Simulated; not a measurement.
SiO2:
```cif
data_O16Si8
_chemical_formula_sum 'Si8 O16'
_space_group_name_H-M_alt 'C2221'
_space_group_IT_number 20
_space_group_name_Hall 'C 2c 2'
_cell_length_a 7.98221
_cell_length_b 8.64453
_cell_length_c 4.70184
_cell_angle_alpha 90.000
_cell_angle_beta 90.000
_cell_angle_gamma 90.000
loop_
_atom_site_label
_atom_site_type_symbol
_atom_site_symmetry_multiplicity
_atom_site_Wyckoff_symbol
_atom_site_fract_x
_atom_site_fract_y
_atom_site_fract_z
_atom_site_occupancy
Si1 Si 8 c 0.31244 0.33976 0.36586 1
O1 O 8 c 0.19039 0.29271 0.10734 1
O2 O 4 a 0.25255 0.00000 0.00000 1
O3 O 4 b 0.00000 0.13974 0.75000 1
```
(The calculation used a cell of 12 atoms; values per cell refer to that cell.)

Relaxed with LDA.

Problem. Which orbitals make up the states near the band edges in LDA in a plane-wave PAW code?

Solution. Top 1 eV of the valence band: O 2p 97 %. Bottom 1 eV of the conduction band: Si 3s 40 %, O 2s 21 %, Si 3p 15 %, O 2p 5 %, outside the projected shells 18 %. Projections are on Löwdin-orthogonalised atomic valence shells; empty p or d shells of many metals are not among them.

Problem. Tabulate the density of states.

Solution. States/eV per cell of 12 atoms, in 0.25 eV bins, energy from the valence-band maximum.

| E (eV) | total | O 2p | Si 3p | O 2s |
|---|---|---|---|---|
| -7.85 | 1.44 | 0.99 | 0.10 | 0.07 |
| -7.60 | 0.68 | 0.47 | 0.05 | 0.03 |
| -7.35 | 0.82 | 0.58 | 0.07 | 0.04 |
| -7.10 | 1.63 | 1.16 | 0.17 | 0.08 |
| -6.85 | 5.93 | 4.25 | 0.75 | 0.25 |
| -6.60 | 2.12 | 1.53 | 0.29 | 0.08 |
| -6.35 | 2.14 | 1.57 | 0.32 | 0.06 |
| -6.10 | 2.03 | 1.51 | 0.35 | 0.04 |
| -5.85 | 3.56 | 2.71 | 0.73 | 0.02 |
| -5.60 | 8.54 | 6.57 | 1.77 | 0.03 |
| -5.35 | 6.18 | 4.77 | 1.26 | 0.03 |
| -5.10 | 8.29 | 6.49 | 1.62 | 0.05 |
| -4.85 | 6.30 | 5.05 | 1.12 | 0.03 |
| -4.60 | 0.77 | 0.63 | 0.13 | 0.00 |
| -4.35 | 0.00 | 0.00 | 0.00 | 0.00 |
| -4.10 | 0.00 | 0.00 | 0.00 | 0.00 |
| -3.85 | 0.00 | 0.00 | 0.00 | 0.00 |
| -3.60 | 2.47 | 1.90 | 0.36 | 0.16 |
| -3.35 | 8.56 | 6.86 | 1.02 | 0.51 |
| -3.10 | 5.87 | 4.93 | 0.53 | 0.28 |
| -2.85 | 12.69 | 11.05 | 0.85 | 0.50 |
| -2.60 | 8.71 | 7.83 | 0.42 | 0.24 |
| -2.35 | 9.39 | 8.60 | 0.32 | 0.22 |
| -2.10 | 8.52 | 7.76 | 0.35 | 0.21 |
| -1.85 | 10.38 | 9.63 | 0.36 | 0.15 |
| -1.60 | 11.88 | 11.11 | 0.40 | 0.12 |
| -1.35 | 4.83 | 4.56 | 0.13 | 0.05 |
| -1.10 | 10.15 | 9.68 | 0.21 | 0.08 |
| -0.85 | 11.20 | 10.73 | 0.23 | 0.08 |
| -0.60 | 11.09 | 10.74 | 0.14 | 0.08 |
| -0.35 | 9.68 | 9.49 | 0.06 | 0.04 |
| -0.10 | 2.57 | 2.54 | 0.01 | 0.01 |
| 0.15 | 0.00 | 0.00 | 0.00 | 0.00 |
| 0.40 | 0.00 | 0.00 | 0.00 | 0.00 |
| 0.65 | 0.00 | 0.00 | 0.00 | 0.00 |
| 0.90 | 0.00 | 0.00 | 0.00 | 0.00 |
| 1.15 | 0.00 | 0.00 | 0.00 | 0.00 |
| 1.40 | 0.00 | 0.00 | 0.00 | 0.00 |
| 1.65 | 0.00 | 0.00 | 0.00 | 0.00 |
| 1.90 | 0.00 | 0.00 | 0.00 | 0.00 |
| 2.15 | 0.00 | 0.00 | 0.00 | 0.00 |
| 2.40 | 0.00 | 0.00 | 0.00 | 0.00 |
| 2.65 | 0.00 | 0.00 | 0.00 | 0.00 |
| 2.90 | 0.00 | 0.00 | 0.00 | 0.00 |
| 3.15 | 0.00 | 0.00 | 0.00 | 0.00 |
| 3.40 | 0.00 | 0.00 | 0.00 | 0.00 |
| 3.65 | 0.00 | 0.00 | 0.00 | 0.00 |
| 3.90 | 0.00 | 0.00 | 0.00 | 0.00 |
| 4.15 | 0.00 | 0.00 | 0.00 | 0.00 |
| 4.40 | 0.00 | 0.00 | 0.00 | 0.00 |
| 4.65 | 0.00 | 0.00 | 0.00 | 0.00 |
| 4.90 | 0.00 | 0.00 | 0.00 | 0.00 |
| 5.15 | 0.00 | 0.00 | 0.00 | 0.00 |
| 5.40 | 0.00 | 0.00 | 0.00 | 0.00 |
| 5.65 | 0.08 | 0.00 | 0.00 | 0.02 |
| 5.90 | 0.26 | 0.01 | 0.03 | 0.06 |
| 6.15 | 0.41 | 0.02 | 0.06 | 0.09 |
| 6.40 | 0.54 | 0.03 | 0.10 | 0.11 |
| 6.65 | 0.69 | 0.05 | 0.15 | 0.14 |
| 6.90 | 1.01 | 0.08 | 0.25 | 0.20 |
| 7.15 | 1.01 | 0.09 | 0.28 | 0.20 |
| 7.40 | 1.03 | 0.09 | 0.31 | 0.20 |
| 7.65 | 1.38 | 0.13 | 0.46 | 0.27 |
| 7.90 | 1.87 | 0.18 | 0.66 | 0.36 |
| 8.15 | 2.33 | 0.22 | 0.88 | 0.44 |
| 8.40 | 4.45 | 0.35 | 1.97 | 0.72 |
| 8.65 | 4.45 | 0.34 | 2.23 | 0.60 |
| 8.90 | 8.24 | 0.74 | 4.22 | 0.99 |
| 9.15 | 8.34 | 0.76 | 4.26 | 1.03 |
| 9.40 | 8.38 | 0.86 | 4.15 | 0.87 |
| 9.65 | 6.09 | 0.63 | 2.90 | 0.61 |
| 9.90 | 7.02 | 0.83 | 3.50 | 0.59 |
| 10.15 | 6.07 | 0.73 | 2.97 | 0.43 |
| 10.40 | 5.17 | 0.54 | 2.21 | 0.32 |

Space group C222_1. The first step of the workflow began from a Materials Project structure, measured or hypothetical; the Crystallography Open Database files this formula in space group No. 20, but the cells were not matched. It is not the phase usual at ambient conditions (space group No. 92, 152, 154). Symmetry was held in the LDA relaxation; its stability against distortions is not shown here.

Potentials: the later of the program's two PAW sets.
